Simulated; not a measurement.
## MgCdSe2 (ordering on rocksalt): G0W0 against its settings

MgCdSe2 as one 4-atom ordering (R-3m) on the rocksalt lattice, relaxed with r2SCAN; one-shot G0W0 without spin-orbit coupling. No spin polarisation and no zero-point or thermal motion; the cell was built from a prototype and may be hypothetical.

```
CELL_PARAMETERS angstrom
1.97565 1.14064 6.45111
-1.97565 1.14064 6.45111
0.00000 -2.28128 6.45111
ATOMIC_POSITIONS crystal
Mg 0.00000 0.00000 0.00000
Cd 0.50000 0.50000 0.50000
Se 0.25334 0.25334 0.25334
Se 0.74666 0.74666 0.74666
```

Gaps are read over the mesh points alone. G0W0 values are finite-basis, finite-mesh values.
```json
{"start": "PBE", "potentials": "PAW", "frequency model": "contour deformation", "mesh": "4×4×4", "empty bands": "141", "screening cutoff (eV)": "80", "Kohn-Sham gap (eV)": "0.60", "G0W0 gap (eV)": "1.28", "rough cost": "3 core-minutes"}
{"start": "PBE", "potentials": "PAW", "frequency model": "contour deformation", "mesh": "4×4×4", "empty bands": "328", "screening cutoff (eV)": "140", "Kohn-Sham gap (eV)": "0.60", "G0W0 gap (eV)": "1.39", "rough cost": "12 core-minutes"}
{"start": "PBE", "potentials": "PAW", "frequency model": "contour deformation", "mesh": "4×4×4", "empty bands": "602", "screening cutoff (eV)": "210", "Kohn-Sham gap (eV)": "0.60", "G0W0 gap (eV)": "1.44", "rough cost": "50 core-minutes"}
{"start": "HSE06", "potentials": "PAW", "frequency model": "contour deformation", "mesh": "4×4×4", "empty bands": "328", "screening cutoff (eV)": "140", "Kohn-Sham gap (eV)": "1.46", "G0W0 gap (eV)": "1.83", "rough cost": "22 core-minutes"}
{"start": "LDA", "potentials": "PAW", "frequency model": "contour deformation", "mesh": "4×4×4", "empty bands": "328", "screening cutoff (eV)": "140", "Kohn-Sham gap (eV)": "0.40", "G0W0 gap (eV)": "1.28", "rough cost": "14 core-minutes"}
{"start": "r2SCAN", "potentials": "PAW", "frequency model": "contour deformation", "mesh": "4×4×4", "empty bands": "328", "screening cutoff (eV)": "140", "Kohn-Sham gap (eV)": "1.15", "G0W0 gap (eV)": "1.67", "rough cost": "16 core-minutes"}
{"start": "PBE", "potentials": "PAW", "frequency model": "Godby-Needs pole", "mesh": "4×4×4", "empty bands": "328", "screening cutoff (eV)": "140", "Kohn-Sham gap (eV)": "0.60", "G0W0 gap (eV)": "1.38", "rough cost": "13 core-minutes"}
```

G0W0 moves the gap on the mesh from 0.60 eV (PBE) to 1.44 eV (T to F). Renormalisation factors Z lie between 0.72 and 0.79.

Raising bands and cutoff together moves the gap by +0.11 eV (80 to 140 eV), then +0.05 eV (140 to 210 eV); the last step is still large, so the basis limit isn't reached. Starting from HSE06 (1.46 eV against PBE's 0.60 eV) gives 1.83 eV, +0.44 eV from G0W0@PBE at the same screening cutoff. Starting from LDA (0.40 eV against PBE's 0.60 eV) gives 1.28 eV, -0.11 eV from G0W0@PBE at the same screening cutoff. Starting from r2SCAN (1.15 eV against PBE's 0.60 eV) gives 1.67 eV, +0.28 eV from G0W0@PBE at the same screening cutoff. The Godby-Needs plasmon pole differs from contour deformation by -0.01 eV. r2SCAN runs take a wave cutoff of 500 eV.

With a shallow d shell on the cation, G0W0 converges slowly in bands and cutoff, so these values are in doubt.

Hardware for the timed runs behind this: 2 threads of Arm Neoverse V1. The hosts were shared with other jobs. The program was a development build.
